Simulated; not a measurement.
## Notes on BiMoO3

```
Mo O Bi
1.0
     4.13325    0.00000    0.00000
     0.00000    4.13325    0.00000
     0.00000    0.00000    4.13325
Mo O Bi
1 3 1
Cartesian
  3.9867 0.1458 0.0674
  2.0965 0.0544 0.0134
  0.0186 2.0902 0.0603
  4.0986 3.9542 2.1254
  2.0201 2.0348 2.0423
```

The numbers come from plane-wave PAW DFT: PBE, with U_eff = 1.86 eV on Mo d (all-electron-ortho-atomic projectors), spin-orbit coupling, 420 eV, 4×4×4 Γ-centred k points, fermi-dirac occupations (width 0.0918 eV). Nothing was relaxed.

The state carries no moments; the state need not be the lowest.

- At the Fermi level: It is a metal, with about 4 states/eV a cell as the mean within 0.25 eV of the Fermi level, mostly Mo d (50 %), Bi p (26 %) and O p (21 %).
- Forces: The largest is on Mo1: 1.65 eV/Å, components (1.17, -1.11, -0.34). It makes 132° with the line to a nearest neighbour, O2 at 1.89 Å.
- Stress: The pressure is -7.2 GPa (compression positive), so with the atoms held at these fractions the cell would first shrink; the forces are large, so a full relaxation may end otherwise. The principal stresses -9.2, -7.1, -5.3 GPa differ, so its shape would change too.
- Charges: Bader charges in e: Bi +1.14, Mo +2.21, O -1.12. In the mean Mo gives up most and O takes most.

Origin: a known structure type with other elements, at an estimated volume, so it need not be a known compound. Caveats: started without moments under time reversal, so no moment could form; the k mesh is coarse if the cell is a metal; atoms or cell far from equilibrium.

The run behind this (5 atoms in its input) needed 61 s of wall time on 2 threads (processor not recorded). The program was a development build.
